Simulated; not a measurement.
## Stress against strain in LaTe

```xyz
2
Lattice="0.0000 3.2110 3.2110 3.2110 0.0000 3.2110 3.2110 3.2110 0.0000" Properties=species:S:1:pos:R:3 pbc="T T T"
La    0.0000    0.0000    0.0000
Te    3.2110    3.2110    3.2110
```

Atom numbers follow the list: La1, Te2.

The conventional cell has a = 6.422 Å, b = 6.422 Å, c = 6.422 Å, α = 90.00°, β = 90.00°, γ = 90.00°. La (atom 1) is surrounded by 6 Te at 3.21 Å. Te (atom 2) has 6 La at 3.21 Å as nearest neighbours.

The cell is COD entry 1537884, as deposited and not checked against the literature; nothing was relaxed.

Spin–orbit coupling is left out, though it moves levels of the heavy atoms by tenths of an eV or more.

The calculation used DFT, LDA, all-electron LAPW, scalar-relativistic.

The runs use a Γ-centred 10×10×10 k mesh, Fermi–Dirac smearing of 0.08 eV, basis error target 1 meV/atom, no spin polarisation.

The strain is applied along the Cartesian axes of the cell as listed (the other components stay zero). Fractional coordinates are held (clamped ions).

σ is the change of stress from the unstrained cell, whose pressure is -2.14 GPa (positive in compression); in σ tension is positive, so slopes are stress–strain coefficients at that pressure. In a metal the k mesh adds noise.

Only quantities that a quadratic follows smoothly over the whole series are listed; rougher ones are left out.

```csv
εzz,σzz (GPa),σxx (GPa)
-0.0200,-3.31,-0.22
0.0000,0.00,0.00
0.0100,1.35,0.11
0.0200,2.52,0.22
```

(1) Fit the series and read off the stiffness at zero strain.

(2) One run, at εzz = -0.0100, is withheld. Predict its row.

Results:

(1) Least-squares fits y = p0 + p1 x + p2 x² to the rows give σzz (GPa): p1 = 146, p2 = -980; σxx (GPa): p1 = 11, p2 = -3.4e-14. So C11 = 146 GPa and C12 = 11 GPa, which gives B = (C11 + 2 C12)/3 = 56 GPa.

(2) The fits give -1.56, -0.11; the run gave -1.54, -0.11.

Timing: 5 timed runs behind this (inputs of 2 atoms) needed 26 to 36 s of wall time each (median 36 s), on one thread of Arm Neoverse V1. Launch command: `dft run input.yaml --threads 1 --pin off --max-ram 3072MiB --backend cpu --events-out ev --progress --plain --runs-dir out`. The hosts were shared, so the times are rough. The program was a development build.
